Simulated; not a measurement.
Input:

Input:
```yaml
crystal:
  lattice:
    - [2.7006165493, 0.0, 0.0]
    - [0.0, 3.2594379739, 0.0]
    - [-1.3414881748, 0.0, 3.9289392302]
  atoms:
    - { symbol: Ga, position: [0.8617610745, 0.25, 0.2327955674] }
    - { symbol: Ga, position: [0.1382389255, 0.75, 0.7672044326] }
kpoints:
  mp_grid: { grid: [16, 13, 10] }
hamiltonian:
  xc: lda
  pseudopotentials: { kind: paw }
scf:
  occupations: { method: fermi_dirac, width: 0.1 }
phonons:
  method: dfpt
  response_accuracy: low
  eigenvectors: true
  rigid_motions: translations
```

Output (shortened):

```
Pseudopotential: Ga, paw, valence charge 13
Functional definition: SPW92
Crystal: 2 atoms, lattice volume = 34.584 Å³
Basis set: ecut = 420 eV, 667 PW (Γ), exchange–correlation on 40×48×60 points (8 copies of the dense FFT grid, shifted against one another)
Bands: 17, of which v1, the nominal top of the filled ones, is band 13 counted from 1 (12 counted from 0)
Symmetry: 4 space group operations
k-points: 574 of 2080 (irreducible under 2 space group operations, time reversal used)
SCF iter   1: F=—  HF=-7413.927827 eV  |F-HF|=—  |Δ(HF+E_count)|=         —  Δρ=6.38e-3  dr2=5.11e-3  ethr=1.77e-3  ⟨swp⟩=5.1  Hψ=45042  notcnv=0
preconditioner: auto → Kerker (q_TF=auto, 2.602 Å⁻¹)
SCF iter   2: F=—  HF=-7413.925765 eV  |F-HF|=—  |Δ(HF+E_count)|=   2.06e-3  Δρ=3.52e-3  dr2=1.90e-3  ethr=1.96e-5  ⟨swp⟩=2.2  Hψ=20321  notcnv=0
SCF iter   3: F=—  HF=-7413.925354 eV  |F-HF|=—  |Δ(HF+E_count)|=   4.12e-4  Δρ=7.66e-4  dr2=1.24e-4  ethr=7.31e-6  ⟨swp⟩=1.0  Hψ=9755  notcnv=0
SCF iter   4: F=—  HF=-7413.925294 eV  |F-HF|=—  |Δ(HF+E_count)|=   5.95e-5  Δρ=3.63e-4  dr2=3.30e-5  ethr=4.78e-7  ⟨swp⟩=2.0  Hψ=15716  notcnv=0
SCF iter   5: F=—  HF=-7413.925293 eV  |F-HF|=—  |Δ(HF+E_count)|=   1.51e-6  Δρ=3.19e-4  dr2=1.36e-5  ethr=1.27e-7  ⟨swp⟩=2.0  Hψ=17225  notcnv=0
SCF iter   6: F=—  HF=-7413.925282 eV  |F-HF|=—  |Δ(HF+E_count)|=   1.13e-5  Δρ=1.73e-4  dr2=4.00e-6  ethr=5.23e-8  ⟨swp⟩=2.0  Hψ=15488  notcnv=0
SCF iter   7: F=—  HF=-7413.925279 eV  |F-HF|=—  |Δ(HF+E_count)|=   2.47e-6  Δρ=5.33e-5  dr2=4.21e-7  ethr=1.54e-8  ⟨swp⟩=2.0  Hψ=15488  notcnv=0
SCF iter   8: F=—  HF=-7413.925281 eV  |F-HF|=—  |Δ(HF+E_count)|=   1.71e-6  Δρ=6.83e-6  dr2=7.31e-9  ethr=1.62e-9  ⟨swp⟩=2.0  Hψ=15659  notcnv=0
SCF iter  10: F=-7413.925281 eV  HF=-7413.925281 eV  |F-HF|=1.82e-12  |Δ(HF+E_count)|=  1.09e-11  Δρ=4.51e-8  dr2=1.07e-12  ethr=1.00e-12  ⟨swp⟩=5.1  Hψ=41756  notcnv=0
SCF 1 converged in 10 iterations: F = -7413.925281 eV  dr2 = 1.07e-12
DFPT response loops at Γ: preconditioner auto → Kerker (q_TF=auto, 2.602 Å⁻¹) (partly filled bands, converged f_vac=0.000) …
SCF converged after 10 iterations
Free energy (F): -7413.925281 eV
Harris-Foulkes:  -7413.925281 eV  (|F-HF|=1.82e-12)
Internal energy: -7413.903542 eV  (E = F + TS)
E sigma→0 (E₀):  -7413.914412 eV
Entropy (-TS):   -0.021738 eV (-10.869 meV/atom)
Fermi energy:    10.576043 eV
--- Per-component energies (eV) ---
  E_band       = -55.647347
  E_kinetic    = 232.716422
  E_local      = -3497.351113  (includes V_loc(G=0)·N_el)
  E_nonlocal   = 848.457066
  E_hartree    = 1648.457247
  E_xc         = -139.501856
  E_vxc        = -119.310113  (∫ρ·V_xc dr)
  E_paw        = -3819.356785  (= ΣΔE_a)
  E_vpaw       = -817.073863  (= ΣTr[D̂ρ^β])
  E_aug_tail   = -0.000237  (compensation charges beyond the density's cutoff)
  E_ewald      = -2690.781246
  E_core_change = 3.456960  (= ΣΔE_core)
  E_smearing   = -0.021738  (= −TS)
  E_closure    = 0.000000  (closes the sum)
  Σ components = -7413.925281   (vs F -7413.925281, Δ=0.00e0)
  [band-id]    e_kinetic+e_local+e_nonlocal+2·e_hartree+e_vxc+e_vpaw+e_augmentation_tail = -55.647344   (vs E_band -55.647347, Δ=3.58e-6)
--- Band table (eV; the first three rows and the last of 574) ---
  k-point 0: bands = ["-4.8050", "-4.7972", "-4.7429", "-4.7416", "-4.4114", "-4.4084", "-4.3592", "-4.3509", "-4.3472", "-4.1929", "-1.2783", "8.2863", "9.0235", "12.0884", "16.1079", "20.5113", "21.1924"]
  k-point 1: bands = ["-4.8123", "-4.7843", "-4.7592", "-4.7060", "-4.4295", "-4.4161", "-4.3552", "-4.3432", "-4.3399", "-4.2094", "-1.1808", "6.8028", "10.6244", "12.2039", "16.2535", "19.9781", "20.3571"]
  k-point 2: bands = ["-4.8371", "-4.7466", "-4.7376", "-4.6685", "-4.4573", "-4.4310", "-4.3794", "-4.3283", "-4.3092", "-4.2565", "-0.8879", "5.1624", "12.5465", "12.5633", "16.7403", "18.9068", "19.2995"]
  k-point 573: bands = ["-4.7618", "-4.7327", "-4.7019", "-4.6886", "-4.4545", "-4.4274", "-4.3841", "-4.3688", "-4.2217", "-4.2125", "7.1545", "8.0392", "8.4460", "9.2790", "12.3862", "12.7786", "15.0993"]
--- Phonons (Γ-DFPT): 3 representative perturbations + reference, on 574 of 2080 k-points (Σ response iterations 9) ---
  ASR residual: 1.269e-4 → 0.000e0 eV/Å²; symmetrization residual: 6.207e-6 eV/Å²
  ASR residual per site (eV/Å²): 1.27e-4 1.27e-4
  Γ frequencies (cm⁻¹): 0.00 0.00 0.00 47.71 123.82 196.45
  non-analytic LO–TO correction: not included (Born effective charges unavailable; polar crystals: no LO–TO splitting at Γ)
```

Cost: very roughly 100 core-seconds on shared cores.

Space group P2_1/m. The first step of the workflow began from a Materials Project structure, measured or hypothetical; the Crystallography Open Database files this formula in space group No. 63, but the cells were not matched. It is not the phase usual at ambient conditions (space group No. 64). The cell lies within 0.08 Å of space group Cmcm, so the lower symmetry may be a remainder of the relaxation. The cell was relaxed with LDA under the symmetry of its start; of distortions, only those at the zone centre were tested. As this level gives no gap, phonon frequencies hold no LO–TO term and depend on the k-mesh and smearing (Fermi–Dirac, 0.1 eV here). Scalar-relativistic: spin–orbit coupling is off unless named, which matters more the heavier the elements.

Potentials: the later of the program's two PAW sets.

The program is a plane-wave DFT code.
